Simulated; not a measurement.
Q: Each is relaxed and computed with plane-wave PAW PBE. Which is the only metal?
A) TaC, P6/mmm (Ta on 3f, C on 1a, C on 2d)
B) Be2C, fluorite or antifluorite type
C) SiC, wurtzite
D) KCdCO3F, P-6m2 (Pearson symbol hP7)

A: A, TaC, P6/mmm (Ta on 3f, C on 1a, C on 2d). TaC: metal; Be2C: gap 1.17 eV (indirect); SiC: gap 2.31 eV (indirect); KCdCO3F: gap 1.78 eV. Constructed cells (a structure type filled with these elements, in neither database checked): TaC, P6/mmm (Ta on 3f, C on 1a, C on 2d). Not the usual ambient phase: SiC, wurtzite (2H, a rare polytype); TaC, P6/mmm (Ta on 3f, C on 1a, C on 2d). Standing as an ambient phase not checked: KCdCO3F, P-6m2 (Pearson symbol hP7). Unstable at this level: KCdCO3F, P-6m2 (Pearson symbol hP7). All cells were relaxed under the symmetry of their starts (and spin orders); stability against distortions was not tested throughout. Rows with no word on spin ran without spin polarisation. Spin–orbit coupling is left out wherever it is not named.

Potentials: the later of the program's two PAW sets.
